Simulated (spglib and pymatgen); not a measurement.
CaPdF₆: trigonal, a = 5.1410 Å, b = 5.1410 Å, c = 14.6754 Å, α = 90.00°, β = 90.00°, γ = 120.00°.

Problem. Compute d for (-2 3 2) and (322) and their interplanar angle.

Solution. d(-2 3 2) = 1.640 Å, d(322) = 1.012 Å, angle between normals 76.1°; both lie in the zone [2 10 -13].

Problem. Compute d for (-1 3 1) and (3 -1 -2) and their interplanar angle.

Solution. d(-1 3 1) = 1.672 Å, d(3 -1 -2) = 1.640 Å, angle between normals 99.4°; both lie in the zone [-5 1 -8].

Problem. Compute d for (131) and (2 -2 1) and their interplanar angle.

Solution. d(131) = 1.230 Å, d(2 -2 1) = 2.201 Å, angle between normals 105.1°; both lie in the zone [5 1 -8].

Coordinates from mp-7922 of the Materials Project (computed, not measured). By spglib and pymatgen, symprec 0.01 Å.
